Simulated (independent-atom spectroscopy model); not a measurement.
## Microprobe k-ratios of BaZrF₆

Material: BaZrF₆, density 4.733 g/cm³ (from a cell in the Crystallography Open Database). Simulated microprobe data: single-scattering Monte Carlo (8000 tracks, Dirac elastic cross sections, Joy-Luo stopping), k-ratios against notional pure-element standards, absorption on the way out, no fluorescence or Coster-Kronig feeding. H to Be give no line. Absorption of lines under 1 keV comes from tables that are poor there, so their k-ratios are uncertain by tens of per cent; lines near an edge of the matrix are ill-defined too.

Beam 20 keV at normal incidence, take-off angle 52.5°.

| line | mass share (%) | k-ratio | k / mass fraction | escaping fraction | mean depth (nm) |
| --- | --- | --- | --- | --- | --- |
| Ba Lα | 40.1 | 0.346 | 0.86 | 0.90 | 540 |
| Zr Lα | 26.6 | 0.209 | 0.78 | 0.64 | 610 |
| F Kα | 33.3 | 0.188 | 0.56 | 0.33 | 660 |

Run: 0.89 s of CPU time on 1 thread of Intel(R) Xeon(R) Processor @ 2.60GHz (shared host), peak memory 0.87 GiB. The time includes the standards where they had not yet been cached.
